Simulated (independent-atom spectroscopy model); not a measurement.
# LuNiGe₂: ion backscattering

Material: LuNiGe₂, density 9.28 g/cm³ (from a cell in the Crystallography Open Database). Calculated for a thin film: kinematic factor at the mean atomic weight, Rutherford cross section in the laboratory frame with L'Ecuyer screening, area = atoms × cross section. Energy loss, isotope splitting and nuclear resonances are left out, resolution is ideal, and atoms about as light as the ion give no peak.

Conditions: 2 MeV ⁴He ions, scattering angle 165°.

```
energy (keV)  assignment  relative intensity  kinematic factor  cross section (b/sr)
        1529          Ni                15.6            0.7645                  1.04
        1610          Ge                40.8            0.8050                  1.36
        1828          Lu               100.0            0.9140                  6.65
```

Problem. How do the shares of the listed intensity compare with the atomic fractions?

Solution. Lu: 63.9 % of the intensity, 25.0 % of the atoms; Ge: 26.1 % of the intensity, 50.0 % of the atoms; Ni: 10.0 % of the intensity, 25.0 % of the atoms. The Rutherford cross section grows roughly as Z².
